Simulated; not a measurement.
A run. Input:

Input:
```yaml
crystal:
  lattice:
    - [1.5116736313, 0.872765178, 4.9488005753]
    - [-1.5116736313, 0.872765178, 4.9488005753]
    - [0.0, -1.7455303559, 4.9488005753]
  atoms:
    - { symbol: Ti, position: [0.7492423809, 0.7492423809, 0.7492423809] }
    - { symbol: Ti, position: [0.2507576191, 0.2507576191, 0.2507576191] }
    - { symbol: C, position: [0.0, 0.0, 0.0] }
    - { symbol: N, position: [0.5, 0.5, 0.5] }
kpoints:
  mp_grid: { grid: [16, 16, 16] }
  band_path:
    path:
      - [[0.0, 0.0, 0.0], [0.5, 0.5, 0.5], [0.8125983517, 0.1874016483, 0.5]]  # Γ-T-H_2
      - [[0.5, -0.1874016483, 0.1874016483], [0.5, 0.0, 0.0], [0.0, 0.0, 0.0], [0.3437008242, -0.3437008242, 0.0]]  # H_0-L-Γ-S_0
      - [[0.6562991758, 0.0, 0.3437008242], [0.5, 0.0, 0.5], [0.0, 0.0, 0.0]]  # S_2-F-Γ
    npoints: 16
hamiltonian:
  xc: r2scan
  pseudopotentials: { kind: paw }
scf:
  n_extra_bands: 8
  convergence: { dr2_threshold: 0.0000000001 }
  occupations: { method: gaussian, width: 0.05 }
checkpoint: { write: metal.run }
output:
  forces: true
  stress: true
  eigenvalues: true
  cutoff_correction: 700 eV
  dos:
    e_range: [-15.0, 12.0]
    de: 0.05
    nscf_kmesh: { grid: [24, 24, 24] }
    projected: { site_lists: { cell: [C, N, Ti] } }
```

Output (shortened):

```
basis.fft_grid_basis auto: the FFT boxes are laid along the combinations [[1, 0, -1], [0, 1, -1], [0, 0, 1]] of the cell's own vectors, 3.023, 3.023 and 5.248 …
Pseudopotential: Ti, paw, valence charge 12
Pseudopotential: C, paw, valence charge 4
Pseudopotential: N, paw, valence charge 5
Functional definition: r2SCAN
Crystal: 4 atoms, lattice volume = 39.175 Å³
Basis set: ecut = 500 eV, 1033 PW (Γ), FFT grids on a1−a3, a2−a3, a3, exchange–correlation on 96×96×160 points (64 copies of the dense FFT grid, shifted against one another)
Bands: 25, of which v1, the nominal top of the filled ones, is band 17 counted from 1 (16 counted from 0)
Symmetry: 12 space group operations
Space group: R-3m (ITA 166), of the structure as read, at distance tolerance 3.4e-5 Å
k-points: 417 of 4096
SCF iter   1: F=—  HF=-5651.129017 eV  |F-HF|=—  |Δ(HF+E_count)|=         —  Δρ=2.01e-2  dr2=1.92e-1  dr2_τ=2.90e-1  ethr=1.77e-3  ⟨swp⟩=5.6  Hψ=39634  notcnv=0
preconditioner: auto → Kerker (q_TF=auto, 2.651 Å⁻¹)
SCF iter   2: F=—  HF=-5651.248047 eV  |F-HF|=—  |Δ(HF+E_count)|=   1.19e-1  Δρ=6.47e-3  dr2=1.16e-2  dr2_τ=3.89e-3  ethr=5.81e-4  ⟨swp⟩=2.0  Hψ=20080  notcnv=0  defer=706
SCF iter   3: F=—  HF=-5651.250224 eV  |F-HF|=—  |Δ(HF+E_count)|=   2.18e-3  Δρ=3.75e-3  dr2=3.34e-3  dr2_τ=2.45e-4  ethr=3.51e-5  ⟨swp⟩=2.0  Hψ=13760  notcnv=0  defer=706
SCF iter   4: F=—  HF=-5651.251464 eV  |F-HF|=—  |Δ(HF+E_count)|=   1.24e-3  Δρ=8.38e-4  dr2=4.66e-4  dr2_τ=3.02e-5  ethr=1.01e-5  ⟨swp⟩=2.2  Hψ=15544  notcnv=0  defer=706
SCF iter   5: F=—  HF=-5651.251506 eV  |F-HF|=—  |Δ(HF+E_count)|=   4.20e-5  Δρ=2.34e-4  dr2=2.66e-5  dr2_τ=1.66e-6  ethr=1.41e-6  ⟨swp⟩=2.0  Hψ=12846  notcnv=0  defer=706
SCF iter   6: F=—  HF=-5651.251515 eV  |F-HF|=—  |Δ(HF+E_count)|=   8.51e-6  Δρ=7.39e-5  dr2=3.09e-6  dr2_τ=1.38e-7  ethr=8.05e-8  ⟨swp⟩=2.0  Hψ=13282  notcnv=0  defer=706
SCF iter   7: F=—  HF=-5651.251515 eV  |F-HF|=—  |Δ(HF+E_count)|=   6.38e-7  Δρ=2.19e-5  dr2=2.77e-7  dr2_τ=1.73e-8  ethr=9.36e-9  ⟨swp⟩=2.6  Hψ=14984  notcnv=0  defer=706
SCF iter   8: F=—  HF=-5651.251515 eV  |F-HF|=—  |Δ(HF+E_count)|=   2.44e-8  Δρ=8.96e-6  dr2=3.89e-8  dr2_τ=3.80e-9  ethr=8.38e-10  ⟨swp⟩=2.0  Hψ=13286  notcnv=0  defer=706
SCF iter  11: F=-5651.251515 eV  HF=-5651.251515 eV  |F-HF|=9.09e-13  |Δ(HF+E_count)|=  1.28e-10  Δρ=1.06e-7  dr2=3.16e-12  dr2_τ=3.96e-13  ethr=1.00e-12  ⟨swp⟩=8.1  Hψ=36110  notcnv=0
SCF 1 converged in 11 iterations: F = -5651.251515 eV  dr2 = 3.16e-12
NSCF: frozen V_eff on 115 k-points
NSCF: frozen V_eff on 1313 k-points
SCF converged after 11 iterations
Free energy (F): -5651.251515 eV
Harris-Foulkes:  -5651.251515 eV  (|F-HF|=9.09e-13)
Internal energy: -5651.250358 eV  (E = F + TS)
E sigma→0 (E₀):  -5651.250937 eV
Entropy (-TS):   -0.001157 eV (-0.289 meV/atom)
Estimated correction to a cutoff of 700 eV: -0.008395 eV
Fermi energy:    16.276057 eV
--- Per-component energies (eV) ---
  E_band       = -233.059225
  E_kinetic    = 771.099598
  E_local      = -1555.766314  (includes V_loc(G=0)·N_el)
  E_nonlocal   = 80.500965
  E_hartree    = 624.613738
  E_xc         = -297.854244
  E_vxc        = -422.051796  (∫ρ·V_xc dr)
  E_paw        = -2340.617189  (= ΣΔE_a)
  E_vpaw       = -382.512910  (= ΣTr[D̂ρ^β])
  E_aug_tail   = 0.000222  (compensation charges beyond the density's cutoff)
  E_vtau       = 26.443565  (kinetic-family band-sum trace: ∫τ·v_τ [+ j·A + Jᵃ·Aᵃ] dr)
  E_ewald      = -2932.665881
  E_core_change = -0.561253  (= ΣΔE_core)
  E_smearing   = -0.001157  (= −TS)
  E_closure    = 0.000000  (closes the sum)
  Σ components = -5651.251515   (vs F -5651.251515, Δ=0.00e0)
  [band-id]    e_kinetic+e_local+e_nonlocal+2·e_hartree+e_vxc+e_vpaw+e_augmentation_tail+e_vtau = -233.059194   (vs E_band -233.059225, Δ=3.14e-5)
--- Forces (eV/Å), atoms counted from 1 ---
  atom   1  Ti     0.00000000     0.00000000     0.00259313
  atom   2  Ti     0.00000000     0.00000000    -0.00259313
  atom   3  C      0.00000000     0.00000000     0.00000000
  atom   4  N      0.00000000     0.00000000     0.00000000
  max |Σ_I F_I| component: 4.34e-19 eV/Å
--- Stress (GPa, compression-positive) ---
       -0.004292       0.000000       0.000000
        0.000000      -0.004292       0.000000
        0.000000       0.000000       0.002914
  P = ⅓ Tr σ = -0.0019 GPa (-0.019 kbar)
--- Band table (eV; the first three rows and the last of 417) ---
  k-point 0: bands = ["-43.6662", "-43.5799", "-19.1924", "-18.6523", "-18.6523", "-18.6082", "-18.6022", "-18.6022", "-0.7210", "4.3975", "8.7441", "11.4420", "11.4420", "15.6143", "15.8207", "15.8207", "16.1485", "16.1701", "16.1701", "17.2209", "17.2209", …
  k-point 1: bands = ["-43.6631", "-43.5785", "-19.1832", "-18.6682", "-18.6555", "-18.6208", "-18.6106", "-18.6063", "-0.6716", "4.3886", "8.8400", "11.4438", "11.4695", "15.0134", "15.2447", "15.3786", "16.1448", "16.5307", "16.6081", "17.4107", "17.8704", …
  k-point 2: bands = ["-43.6544", "-43.5748", "-19.1564", "-18.7135", "-18.6731", "-18.6648", "-18.6181", "-18.6178", "-0.5335", "4.3789", "9.1054", "11.4259", "11.5442", "13.9253", "14.6087", "14.8278", "16.1090", "16.8866", "17.1618", "17.9068", "18.2697", …
  k-point 416: bands = ["-43.6263", "-43.6201", "-18.9135", "-18.9005", "-18.6302", "-18.6302", "-18.6245", "-18.6245", "-0.4301", "3.5489", "11.4279", "11.9598", "12.1346", "12.1346", "13.5452", "13.5452", "17.1801", "17.1801", "17.3603", "17.3603", …
```

Cost: very roughly 3 core-minutes on shared cores.

The workflow started from a Materials Project entry (that database holds measured and hypothetical structures alike); the Crystallography Open Database copy checked does not list it. Its standing as an ambient phase is unchecked. Symmetry was held in the r²SCAN relaxation; its stability against distortions is not shown here. The run is not spin-polarised. With an odd number of electrons in the cell and no spin polarisation, the count alone makes it a metal.

Potentials: the later of the program's two PAW sets.

The program is a plane-wave DFT code.
